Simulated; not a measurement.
TiS2 (CdI2 type, space group No. 164) at seven volumes, plane-wave PAW r²SCAN+D4, shape and atoms relaxed at each. One row is withheld.

```tsv
V (Å³/atom)	P (GPa)
17.733	?
18.318	2.49
18.903	1.05
19.487	0.00
20.072	-0.72
20.656	-1.14
21.241	-1.41
```

**Question.** Fit the shown pressures and predict the withheld one.

**Answer.** P = (3/2)B₀(x^(7/2) − x^(5/2))[1 + (3/4)(B′ − 4)(x − 1)] with x = (V₀/V)^(2/3). Least squares on the six rows gives V₀ = 19.489 Å³/atom, B₀ = 28.6 GPa, B′ = 11.69. At V = 17.733, x = 1.0650 and P = 4.48 GPa. The run itself gave 4.39 GPa.

Space group P-3m1 (CdI2 type). Symmetry was held in the r²SCAN+D4 relaxation; phonons on a q-mesh show no instability. The run is not spin-polarised.

Potentials: the later of the program's two PAW sets.
